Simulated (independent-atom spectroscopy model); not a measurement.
**X-ray reflectivity of Pd / InP**

Calculated: specular X-ray reflectivity by Parratt recursion with Névot-Croce roughness and Henke factors; no beam divergence or background; θ is the grazing angle of incidence, not 2θ. Photon energy 17479.3 eV; layers from the top.

```
layer  density (g/cm³)  thickness (nm)  roughness of its top (nm)
   Pd            11.75            5.69                       0.88
  InP             4.81       substrate                       0.43
```

(θ (°), log₁₀ R): (0.100, -0.01), (0.150, -0.11), (0.200, -0.38), (0.250, -0.76), (0.300, -1.31), (0.350, -2.09), (0.400, -3.66), (0.450, -3.31), (0.500, -2.94), (0.550, -3.00), (0.600, -3.27), (0.650, -3.71), (0.700, -4.30), (0.750, -4.65), (0.800, -4.54), (0.850, -4.52), (0.900, -4.63), (0.950, -4.84), (1.000, -5.10), (1.050, -5.33), (1.100, -5.49), (1.150, -5.62), (1.200, -5.76), (1.250, -5.92), (1.300, -6.09), (1.350, -6.27), (1.400, -6.45), (1.450, -6.62), (1.500, -6.79), (1.550, -6.96), (1.600, -7.13), (1.650, -7.31), (1.700, -7.49), (1.750, -7.68), (1.800, -7.86), (1.850, -8.05), (1.900, -8.24), (1.950, -8.43), (2.000, -8.63), (2.050, -8.83)

The reflectivity stays below one half from 0.2° on. Away from its ends the grid shows 2 minima deeper than 0.02 in log₁₀ R, and log₁₀ R is -8.8 at 2.05°.
